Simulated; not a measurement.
A run. Input:

Input:
```yaml
crystal:
  lattice:
    - [9.0087915042, 0.0, 0.0]
    - [-4.5043957521, 7.8018423, 0.0]
    - [0.0, 0.0, 6.9888801942]
  atoms:
    - { symbol: La, position: [0.6666666667, 0.3333333333, 0.0] }
    - { symbol: La, position: [0.3333333333, 0.6666666667, 0.0] }
    - { symbol: La, position: [0.3333333333, 0.6666666667, 0.5] }
    - { symbol: La, position: [0.6666666667, 0.3333333333, 0.5] }
    - { symbol: La, position: [0.7541763464, 0.7541763464, 0.75] }
    - { symbol: La, position: [0.2458236536, 0.2458236536, 0.25] }
    - { symbol: La, position: [0.0, 0.7541763464, 0.25] }
    - { symbol: La, position: [0.0, 0.2458236536, 0.75] }
    - { symbol: La, position: [0.2458236536, 0.0, 0.75] }
    - { symbol: La, position: [0.7541763464, 0.0, 0.25] }
    - { symbol: Ge, position: [0.3928267925, 0.3928267925, 0.75] }
    - { symbol: Ge, position: [0.6071732075, 0.6071732075, 0.25] }
    - { symbol: Ge, position: [0.0, 0.3928267925, 0.25] }
    - { symbol: Ge, position: [0.0, 0.6071732075, 0.75] }
    - { symbol: Ge, position: [0.6071732075, 0.0, 0.75] }
    - { symbol: Ge, position: [0.3928267925, 0.0, 0.25] }
kpoints:
  mp_grid: { grid: [6, 6, 6] }
  band_path:
    path:
      - [[0.0, 0.0, 0.0], [0.5, 0.0, 0.0], [0.3333333333, 0.3333333333, 0.0], [0.0, 0.0, 0.0], [0.0, 0.0, 0.5], [0.5, 0.0, 0.5], [0.3333333333, 0.3333333333, 0.5], [0.0, 0.0, 0.5]]  # Γ-M-K-Γ-A-L-H-A
      - [[0.5, 0.0, 0.5], [0.5, 0.0, 0.0]]  # L-M
      - [[0.3333333333, 0.3333333333, 0.5], [0.3333333333, 0.3333333333, 0.0]]  # H-K
    npoints: 7
hamiltonian:
  xc: r2scan
  pseudopotentials: { paw: { folder: ./paw }, kind: paw }
scf:
  n_extra_bands: 32
  convergence: { dr2_threshold: 0.0000000001 }
  occupations: { method: gaussian, width: 0.05 }
checkpoint: { write: metal.run }
output:
  forces: true
  stress: true
  eigenvalues: true
  cutoff_correction: 700 eV
  dos:
    e_range: [-15.0, 12.0]
    de: 0.05
    nscf_kmesh: { grid: [8, 8, 9] }
    projected: { site_lists: { cell: [Ge, La] } }
```

Output (shortened):

```
La: projections on atomic orbitals take those of the free atom [Kr 4d10] 4f0 5s2 5p6 5d1 6s2, of charge +0.00 (hamiltonian.pseudopotentials.projection_atoms) …
Pseudopotential: La, paw, valence charge 11
Pseudopotential: Ge, paw, valence charge 14
Functional definition: r2SCAN
Crystal: 16 atoms, lattice volume = 491.215 Å³
Basis set: ecut = 500 eV, 12529 PW (Γ), exchange–correlation on 288×288×216 points (64 copies of the dense FFT grid, shifted against one another)
Bands: 129, of which v1, the nominal top of the filled ones, is band 97 counted from 1 (96 counted from 0)
Symmetry: 24 space group operations
Space group: P63/mcm (ITA 193), of the structure as read, at distance tolerance 7.9e-5 Å
k-points: 28 of 216
SCF iter   1: F=—  HF=-88479.923410 eV  |F-HF|=—  |Δ(HF+E_count)|=         —  Δρ=3.64e-2  dr2=1.01e1  dr2_τ=5.22e-2  ethr=3.10e-3  ⟨swp⟩=7.0  Hψ=16410  notcnv=0  defer=57
preconditioner: auto → Kerker (q_TF=auto, 2.337 Å⁻¹)
SCF iter   2: F=—  HF=-88479.203452 eV  |F-HF|=—  |Δ(HF+E_count)|=   7.20e-1  Δρ=1.99e-2  dr2=2.81e0  dr2_τ=1.68e-2  ethr=3.10e-3  ⟨swp⟩=2.6  Hψ=6925  notcnv=0  defer=636
SCF iter   3: F=—  HF=-88479.149997 eV  |F-HF|=—  |Δ(HF+E_count)|=   5.35e-2  Δρ=7.48e-3  dr2=4.16e-1  dr2_τ=4.11e-3  ethr=1.45e-3  ⟨swp⟩=3.0  Hψ=5820  notcnv=0  defer=636
SCF iter   4: F=—  HF=-88479.126567 eV  |F-HF|=—  |Δ(HF+E_count)|=   2.34e-2  Δρ=3.04e-3  dr2=6.50e-2  dr2_τ=6.19e-4  ethr=2.14e-4  ⟨swp⟩=3.2  Hψ=7049  notcnv=0  defer=641
SCF iter   5: F=—  HF=-88479.154371 eV  |F-HF|=—  |Δ(HF+E_count)|=   2.78e-2  Δρ=8.52e-4  dr2=7.27e-3  dr2_τ=1.21e-4  ethr=3.35e-5  ⟨swp⟩=2.1  Hψ=5591  notcnv=0  defer=641
SCF iter   6: F=—  HF=-88479.156580 eV  |F-HF|=—  |Δ(HF+E_count)|=   2.21e-3  Δρ=2.36e-4  dr2=4.45e-4  dr2_τ=5.33e-6  ethr=3.75e-6  ⟨swp⟩=2.8  Hψ=5887  notcnv=0  defer=641
SCF iter   7: F=—  HF=-88479.156748 eV  |F-HF|=—  |Δ(HF+E_count)|=   1.68e-4  Δρ=7.83e-5  dr2=5.51e-5  dr2_τ=1.96e-6  ethr=2.30e-7  ⟨swp⟩=2.0  Hψ=5444  notcnv=0  defer=641
SCF iter   8: F=—  HF=-88479.156788 eV  |F-HF|=—  |Δ(HF+E_count)|=   3.99e-5  Δρ=3.63e-5  dr2=1.54e-5  dr2_τ=1.83e-7  ethr=2.84e-8  ⟨swp⟩=2.0  Hψ=5540  notcnv=0  defer=641
SCF iter  13: F=-88479.156799 eV  HF=-88479.156799 eV  |F-HF|=2.91e-11  |Δ(HF+E_count)|=  1.60e-10  Δρ=8.07e-8  dr2=3.51e-11  dr2_τ=7.52e-13  ethr=1.00e-12  ⟨swp⟩=22.4  Hψ=29384  notcnv=0
SCF 1 converged in 13 iterations: F = -88479.156799 eV  dr2 = 3.51e-11
NSCF: frozen V_eff on 66 k-points
NSCF: frozen V_eff on 50 k-points
SCF converged after 13 iterations
Free energy (F): -88479.156799 eV
Harris-Foulkes:  -88479.156799 eV  (|F-HF|=2.91e-11)
Internal energy: -88479.134455 eV  (E = F + TS)
E sigma→0 (E₀):  -88479.145627 eV
Entropy (-TS):   -0.022345 eV (-1.397 meV/atom)
Estimated correction to a cutoff of 700 eV: -0.017147 eV
Fermi energy:    10.719028 eV
--- Per-component energies (eV) ---
  E_band       = -1246.790942
  E_kinetic    = 2403.735505
  E_local      = -17351.752779  (includes V_loc(G=0)·N_el)
  E_nonlocal   = 2163.069233
  E_hartree    = 7973.742901
  E_xc         = -1741.608667
  E_vxc        = -1976.377406  (∫ρ·V_xc dr)
  E_paw        = -66536.590663  (= ΣΔE_a)
  E_vpaw       = -2532.366765  (= ΣTr[D̂ρ^β])
  E_aug_tail   = -0.000032  (compensation charges beyond the density's cutoff)
  E_vtau       = 99.415818  (kinetic-family band-sum trace: ∫τ·v_τ [+ j·A + Jᵃ·Aᵃ] dr)
  E_ewald      = -15383.897619
  E_core_change = -5.832334  (= ΣΔE_core)
  E_smearing   = -0.022345  (= −TS)
  E_closure    =  0.000000  (closes the sum)
  Σ components = -88479.156799   (vs F -88479.156799, Δ=0.00e0)
  [band-id]    e_kinetic+e_local+e_nonlocal+2·e_hartree+e_vxc+e_vpaw+e_augmentation_tail+e_vtau = -1246.790623   (vs E_band -1246.790942, Δ=3.19e-4)
--- Forces (eV/Å), atoms counted from 1 ---
  atom   1  La     0.00000000     0.00000000     0.00000000
  atom   2  La     0.00000000     0.00000000     0.00000000
  atom   3  La     0.00000000     0.00000000     0.00000000
  atom   4  La     0.00000000     0.00000000     0.00000000
  atom   5  La     0.00038284     0.00066310     0.00000000
  atom   6  La    -0.00038284    -0.00066310     0.00000000
  atom   7  La    -0.00038284     0.00066310     0.00000000
  atom   8  La     0.00038284    -0.00066310     0.00000000
  atom   9  La    -0.00076568     0.00000000     0.00000000
  atom  10  La     0.00076568     0.00000000     0.00000000
  atom  11  Ge     0.00064898     0.00112406     0.00000000
  atom  12  Ge    -0.00064898    -0.00112406     0.00000000
  atom  13  Ge    -0.00064898     0.00112406     0.00000000
  atom  14  Ge     0.00064898    -0.00112406     0.00000000
  atom  15  Ge    -0.00129796     0.00000000     0.00000000
  atom  16  Ge     0.00129796     0.00000000     0.00000000
  max |Σ_I F_I| component: 1.32e-17 eV/Å
--- Stress (GPa, compression-positive) ---
       -0.006196       0.000000       0.000000
        0.000000      -0.006196       0.000000
        0.000000       0.000000       0.000197
  P = ⅓ Tr σ = -0.0041 GPa (-0.041 kbar)
--- Band table (eV; the first three rows and the last of 28) ---
  k-point 0: bands = ["-23.4340", "-23.3550", "-23.3497", "-23.3413", "-23.3413", "-23.3207", "-23.3207", "-23.3148", "-23.2072", "-23.2058", "-13.3802", "-13.3802", "-13.3798", "-13.3798", "-13.3787", "-13.3773", "-13.3698", "-13.3698", "-13.3696", …
  k-point 1: bands = ["-23.4270", "-23.3542", "-23.3452", "-23.3400", "-23.3400", "-23.3221", "-23.3221", "-23.3091", "-23.2160", "-23.2158", "-13.3803", "-13.3803", "-13.3799", "-13.3799", "-13.3787", "-13.3775", "-13.3695", "-13.3695", "-13.3694", …
  k-point 2: bands = ["-23.4090", "-23.3671", "-23.3362", "-23.3362", "-23.3259", "-23.3259", "-23.3184", "-23.2925", "-23.2438", "-23.2385", "-13.3804", "-13.3804", "-13.3802", "-13.3802", "-13.3786", "-13.3779", "-13.3690", "-13.3690", "-13.3688", …
  k-point 27: bands = ["-23.3705", "-23.3705", "-23.3444", "-23.3444", "-23.3444", "-23.3444", "-23.2690", "-23.2690", "-23.2690", "-23.2690", "-13.3800", "-13.3800", "-13.3800", "-13.3800", "-13.3792", "-13.3792", "-13.3682", "-13.3682", "-13.3679", …
```

Cost: very roughly 17 core-minutes on shared cores.

Space group P6_3/mcm. The workflow started from a Materials Project entry (that database holds measured and hypothetical structures alike); the Crystallography Open Database copy checked does not list it. Its standing as an ambient phase is unchecked. Symmetry was held in the r²SCAN relaxation; its stability against distortions is not shown here. Spin–orbit coupling is left out wherever it is not named.

Potentials: the earlier of the program's two PAW sets. The files were generated under PBE; for other functionals the program regenerates the frozen cores, and for LDA and PBEsol the local potential too.

The program is a plane-wave DFT code.
